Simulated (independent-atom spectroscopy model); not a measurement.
## Mn₃TeP₂Pb₃O₁₄: ion backscattering

Material: Mn₃TeP₂Pb₃O₁₄, density 5.968 g/cm³ (from a DFT-relaxed cell). Simulated ion backscattering from a thin film (Rutherford cross sections with L'Ecuyer screening, mean atomic weights, no energy loss or resonances); ideal resolution, and atoms about as light as the ion give no peak.

Conditions: 1 MeV ⁴He ions, scattering angle 170°.

```
energy (keV)  assignment  relative intensity  kinematic factor  cross section (b/sr)
         362           O                 4.0            0.3625                 0.296
         597           P                 2.2            0.5970                  1.14
         748          Mn                 9.5            0.7485                  3.23
         883          Te                13.6            0.8829                  13.9
         926          Pb               100.0            0.9262                  34.1
```

Task: How do the shares of the listed intensity compare with the atomic fractions?

Result: Pb: 77.3 % of the intensity, 13.0 % of the atoms; Te: 10.5 % of the intensity, 4.3 % of the atoms; Mn: 7.3 % of the intensity, 13.0 % of the atoms; O: 3.1 % of the intensity, 60.9 % of the atoms; P: 1.7 % of the intensity, 8.7 % of the atoms. The Rutherford cross section grows roughly as Z².
